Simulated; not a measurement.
Data sheet: MgO (DFT)

MgO:
```yaml
crystal:
  lattice:
    - [3.45109, 0.00000, 0.00000]
    - [-1.72555, 2.98874, 0.00000]
    - [0.00000, 0.00000, 4.13767]
  atoms:
    - { symbol: Mg, position: [0.66667, 0.33333, 0.75000] }
    - { symbol: Mg, position: [0.33333, 0.66667, 0.25000] }
    - { symbol: O, position: [0.66667, 0.33333, 0.25000] }
    - { symbol: O, position: [0.33333, 0.66667, 0.75000] }
```

Space group P6_3/mmc (No. 194); conventional cell a = 3.4511 Å, b = 3.4511 Å, c = 4.1377 Å, α = 90.00°, β = 90.00°, γ = 120.00°.

Method: LDA (plane waves, PAW). Structure relaxed to zero pressure with the same functional. Other levels are named where they apply.

Cell and energy:

```yaml
volume_per_atom: 10.67 Å³
density: 3.14 g/cm³
Formation energy from the elements (no fitted shifts): -2831 meV/atom
```

Electronic structure:

```yaml
band_gap: 3.49 eV (direct)
valence_band_maximum: at Γ
conduction_band_minimum: at Γ
electron_effective_mass: 0.35, 0.35, 0.39 mₑ (principal values)
Weight of the conduction-edge state by species (Voronoi cells): O 51 %, Mg 49 %
hole_effective_mass: 0.40, 2.0, 2.0 mₑ (principal values)
Weight of the valence-edge state by species (Voronoi cells): O 94 %, Mg 6 %
```

Mechanics:

```yaml
Bulk modulus (Birch–Murnaghan fit): 142 GPa
Pressure derivative B′: 4.1
Elastic constants (relaxed ions, GPa): C11 = 197, C12 = 138, C13 = 79.8, C33 = 289, C44 = 119
mechanical_stability: stable (all eigenvalues of C positive)
hill_bulk_and_shear_moduli: 142 and 66.1 GPa
Young's modulus: 172 GPa
Poisson's ratio: 0.30
debye_temperature_from_the_elastic_constants: 694 K
```

Dielectric response:

```yaml
Electronic dielectric constant ε∞ (DFPT): 3.00 (xx = yy), 3.02 (zz)
Static dielectric constant ε0 (ions relaxed, cell fixed): 5.85 (xx = yy), 9.12 (zz)
Born charges (a third of the trace): Mg +1.84, O -1.84 e
```

Phonons:

```yaml
Highest zone-centre frequency (without LO–TO term): 552 cm⁻¹
zone_centre_stability: no imaginary mode at Γ
dynamical_stability_on_the_path: stable (no imaginary branch)
zero_point_energy: 76.1 meV/atom
Vibrational entropy at 300 K: 13.8 J/(K·mol of atoms)
```

The workflow started from a Materials Project entry (that database holds measured and hypothetical structures alike); the Crystallography Open Database copy checked does not list it. It is not the phase usual at ambient conditions (space group No. 225). The LDA relaxation kept the symmetry of its start. The references are the lowest solids computed at this level, not always the standard phases (solids in place of the gases).

Potentials: the later of the program's two PAW sets.
